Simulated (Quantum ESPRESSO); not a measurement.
```yaml
crystal:
  lattice:
    - [4.14800, 0.00000, 0.00000]
    - [-2.07400, 3.59227, 0.00000]
    - [0.00000, 0.00000, 7.35400]
  atoms:
    - { symbol: La, position: [0.33333, 0.66667, 0.25000] }
    - { symbol: La, position: [0.66667, 0.33333, 0.75000] }
    - { symbol: F, position: [0.00000, 0.00000, 0.25000] }
    - { symbol: F, position: [0.00000, 0.00000, 0.75000] }
    - { symbol: F, position: [0.33333, 0.66667, 0.57973] }
    - { symbol: F, position: [0.66667, 0.33333, 0.07973] }
    - { symbol: F, position: [0.33333, 0.66667, 0.92027] }
    - { symbol: F, position: [0.66667, 0.33333, 0.42027] }
```
The cell was made here from an entry of the Crystallography Open Database (unchecked): atoms relaxed with PBE in the measured cell (PBE without dispersion, pw.x of a modified build of Quantum ESPRESSO, symmetry kept).  Stability against distortions was not tested. The run has no spin polarisation.

A lattice sum over point charges, one formal value an element (La +3, F -1), with no Sternheimer factor, costs far less than a self-consistent run. Taken along the main axis of each site's self-consistent tensor, it gives:

| site | V along that axis, point charges (a.u.) |
|---|---|
| La (atoms 1, 2) | 0.000 |
| F1 (atoms 3, 4) | -0.075 |
| F2 (atoms 5, 6, 7, 8) | 0.031 |

How do the values of the PAW reconstruction of the field gradient on a scalar-relativistic PBE ground state (Quantum ESPRESSO, JTH datasets) compare?


```csv
site,"Vzz, PAW (a.u.)",PAW over point charges
La,-0.204,–
F1,-0.253,3.4
F2,0.057,1.8
```
  Cores are frozen. Against all-electron runs on small test molecules, this scheme's |Vzz| missed by −6 to +4 % (−29 % in KF) on F. La had no test against all-electron runs. Spin–orbit coupling is left out, a limit on La.
